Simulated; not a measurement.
The relaxed structure here is a generated cell of Be: the first start was made by placing the elements on the sites of a structure type, and the end was not matched to a known phase here, so it may be hypothetical. Known forms of Be include space group No. 194.

One stationary structure of Be. Space group Pa-3 (No. 205). The numbers are results of r2SCAN (plane waves to 500 eV, PAW, scalar-relativistic), not measurements.

```cif
data_Be8
_chemical_formula_sum 'Be8'
_space_group_name_H-M_alt 'Pa-3'
_space_group_IT_number 205
_space_group_name_Hall '-P 2ac 2ab 3'
_cell_length_a 4.02825
_cell_length_b 4.02825
_cell_length_c 4.02825
_cell_angle_alpha 90.000
_cell_angle_beta 90.000
_cell_angle_gamma 90.000
loop_
_atom_site_label
_atom_site_type_symbol
_atom_site_symmetry_multiplicity
_atom_site_Wyckoff_symbol
_atom_site_fract_x
_atom_site_fract_y
_atom_site_fract_z
_atom_site_occupancy
Be1 Be 8 c 0.14592 0.14592 0.14592 1
```

```json
{
  "volume_per_atom": "8.17 Å³",
  "band_gap": "no gap (metallic)",
  "Density of states at the Fermi level": "about 0.14 states/eV/atom (0.05 eV Fermi–Dirac broadening, 12×12×12 k-mesh)",
  "shortest_distances": "Be–Be 2.04 Å",
  "k-mesh": "12×12×12"
}
```

No spin polarisation in the result.

The run could not lose the symmetry of its start, so the end can be a saddle point.
